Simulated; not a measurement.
# BaHg2O6, settings compared

Input:

```yaml
crystal:
  lattice:
    - [2.63908, 4.571019, 0.0]
    - [-2.63908, 4.571019, 0.0]
    - [0.0, 0.0, 5.73257]
  atoms:
    - { symbol: Ba, position: [0.0, 0.0, 0.0] }
    - { symbol: Hg, position: [0.33333, 0.33334, 0.5] }
    - { symbol: Hg, position: [0.66667, 0.66666, 0.5] }
    - { symbol: O, position: [0.3875, 0.6125, 0.3159] }
    - { symbol: O, position: [0.0, 0.3875, 0.3159] }
    - { symbol: O, position: [0.6125, 0.0, 0.3159] }
    - { symbol: O, position: [0.0, 0.6125, 0.6841] }
    - { symbol: O, position: [0.6125, 0.3875, 0.6841] }
    - { symbol: O, position: [0.3875, 0.0, 0.6841] }
  symmetry: { tolerance: 0.0003 }
kpoints:
  mp_grid: { grid: [4, 4, 3], shift: [0, 0, 0] }
magnetization:
  spin_polarized: false
scf:
  occupations: { method: fermi_dirac, width: 0.0101 }
hamiltonian:
  pseudopotentials: { kind: paw }
  xc: r2scan
total_charge: 1
basis:
  ecutwfc: 500
output:
  forces: true
  stress: true
  eigenvalues: true
```

Run with:

```bash
dft run input.yaml --threads 1 --pin off --max-ram 2560MiB --backend cpu --events-out ev --progress --plain --runs-dir out
```

Origin of the cell: a known structure type with other elements, at an estimated volume, so it need not be a known compound.

Output of this run (shortened):

```
SCF iter   1: F=—  HF=-37025.913991 eV  Δρ=4.45e-2  dr2=4.14e0  dr2_τ=3.82e-1
SCF iter   2: F=—  HF=-37025.368443 eV  Δρ=3.06e-2  dr2=2.04e0  dr2_τ=3.91e-2  defer=18
SCF iter   3: F=—  HF=-37025.125999 eV  Δρ=2.46e-2  dr2=1.02e0  dr2_τ=1.60e-2  defer=18
SCF iter   4: F=—  HF=-37024.929473 eV  Δρ=1.30e-2  dr2=2.27e-1  dr2_τ=5.97e-3  defer=13
SCF iter   5: F=—  HF=-37024.894880 eV  Δρ=7.39e-3  dr2=6.03e-2  dr2_τ=2.39e-3  defer=4
SCF iter   6: F=—  HF=-37024.884945 eV  Δρ=3.54e-3  dr2=1.74e-2  dr2_τ=3.91e-4  defer=17
SCF iter   7: F=—  HF=-37024.881620 eV  Δρ=7.85e-4  dr2=9.43e-4  dr2_τ=4.26e-5  defer=20
SCF iter   8: F=—  HF=-37024.881791 eV  Δρ=2.13e-4  dr2=7.29e-5  dr2_τ=4.45e-6  defer=20
SCF iter   9: F=—  HF=-37024.881857 eV  Δρ=3.63e-5  dr2=2.22e-6  dr2_τ=1.32e-7  defer=20
SCF iter  10: F=—  HF=-37024.881859 eV  Δρ=9.94e-6  dr2=1.22e-7  dr2_τ=1.23e-8  defer=20
SCF iter  11: F=-37024.881859 eV  HF=-37024.881859 eV  Δρ=3.09e-6  dr2=6.19e-9  dr2_τ=8.33e-10
SCF 1 converged in 11 iterations: F = -37024.881859 eV  dr2 = 6.19e-9
SCF converged after 11 iterations
Free energy (F): -37024.881859 eV
Harris-Foulkes:  -37024.881859 eV  (|F-HF|=5.82e-11)
Internal energy: -37024.874195 eV  (E = F + TS)
E sigma→0 (E₀):  -37024.878027 eV
Entropy (-TS):   -0.007663 eV (-0.851 meV/atom)
Fermi energy:    8.193294 eV
--- Per-component energies (eV) ---
  E_band       = -1208.548041
  E_kinetic    = 2417.608912
  E_local      = -11607.946998  (includes V_loc(G=0)·N_el)
  E_nonlocal   = 482.572083
  E_hartree    = 4956.495275
  E_xc         = -1006.312232
  E_vxc        = -1350.363349  (∫ρ·V_xc dr)
  E_paw        = -26138.040994  (= ΣΔE_a)
  E_vpaw       = -1150.588808  (= ΣTr[D̂ρ^β])
  E_aug_tail   = 0.006915  (compensation charges beyond the density's cutoff)
  E_vtau       = 87.172732  (kinetic-family band-sum trace: ∫τ·v_τ [+ j·A + Jᵃ·Aᵃ] dr)
  E_ewald      = -6128.838070
  E_core_change = -0.419085  (= ΣΔE_core)
  E_smearing   = -0.007663  (= −TS)
  E_deformation_potential = 15.788350  (in the stress; not in F)
  Σ components = -37024.881859   (vs F -37024.881859, Δ=0.00e0)
--- Forces (eV/Å), atoms counted from 1 ---
[… 4 lines left out …]
  atom   5  O      0.871135    -1.508851    -2.357986
  atom   6  O      0.871135     1.508851    -2.357986
  atom   7  O     -0.871135     1.508851     2.357986
  atom   8  O      1.742271     0.000000     2.357986
  atom   9  O     -0.871135    -1.508851     2.357986
  max |Σ_I F_I| component: 4.44e-16 eV/Å
--- Stress (GPa, compression-positive) ---
       22.729645       0.000000       0.000000
        0.000000      22.729645       0.000000
        0.000000       0.000000      20.144942
  P = ⅓ Tr σ = 21.8681 GPa (218.681 kbar)
```

The same input was run again with these changes:

1. `basis.ecutwfc` 500 → "700 eV"; `basis.xc_grid` default → 4
2. `scf.eigensolver.kind` default → davidson; `basis.precision` default → f64; `accuracy` default → low
3. `basis.ecutwfc` 500 → "25.7 Ry"; `scf.occupations.width` 0.0101 → 0.001
4. `hamiltonian.xc` r2scan → PBE-sol; `scf.max_iter` default → 100

```
 run            end  SCF iterations  P (GPa)  max force component (eV/Å)  moment (μB)  ΔE(σ→0) (meV/atom)
base      converged              11        –                       2.358            –                   0
   1      converged              11        –                       2.356            –               -3.58
   2      converged              11        –                       2.358            –                0.00
   3      converged              11        –                       2.354            –               57.41
   4  input refused               0        –                           –            –                   –
```

Energies are compared only where functional, datasets, charge and starting cell are the same.

Not properties of the system: run 3 (too coarse or loose: `basis.ecutwfc` = "25.7 Ry").

Caveats of the base run: charged cell with a uniform background, whose pressure depends on convention; no moments, though an odd count or open d shells may carry them; no spin-orbit coupling, though heavy elements are present; the k mesh is coarse if the cell is a metal.

Run 3: the cutoff lies below the datasets' advice.

The base run ran for 12 s on 1 thread of Intel(R) Xeon(R) Platinum 8488C (Sapphire Rapids) (shared host), peak memory 0.81 GiB, from the program's own first density.
